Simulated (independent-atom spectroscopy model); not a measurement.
## X-ray reflectivity of InSb / InP / GaAs

Simulated: specular X-ray reflectivity by Parratt recursion with Névot-Croce roughness and Henke factors; no beam divergence or background; θ is the grazing angle of incidence, not 2θ. Photon energy 6930.3 eV; layers from the top.

```
layer  density (g/cm³)  thickness (nm)  roughness of its top (nm)
 InSb             4.93            23.6                       0.66
  InP             4.68            6.42                       0.49
 GaAs             5.32       substrate                       0.23
```

(θ (°), log₁₀ R): (0.090, -0.03), (0.130, -0.05), (0.170, -0.07), (0.210, -0.09), (0.250, -0.13), (0.290, -0.18), (0.330, -0.34), (0.370, -0.66), (0.410, -1.17), (0.450, -1.35), (0.490, -1.54), (0.530, -1.87), (0.570, -1.97), (0.610, -2.06), (0.650, -2.31), (0.690, -2.46), (0.730, -2.47), (0.770, -2.62), (0.810, -2.87), (0.850, -2.92), (0.890, -2.88), (0.930, -3.04), (0.970, -3.33), (1.010, -3.35), (1.050, -3.27), (1.090, -3.39), (1.130, -3.68), (1.170, -3.76), (1.210, -3.65), (1.250, -3.74), (1.290, -4.00), (1.330, -4.10), (1.370, -4.00), (1.410, -4.08), (1.450, -4.35), (1.490, -4.45), (1.530, -4.31), (1.570, -4.36), (1.610, -4.68), (1.650, -4.88)

The reflectivity stays below one half from 0.33° on. Away from its ends the grid shows 5 minima deeper than 0.02 in log₁₀ R, and log₁₀ R is -4.9 at 1.65°.
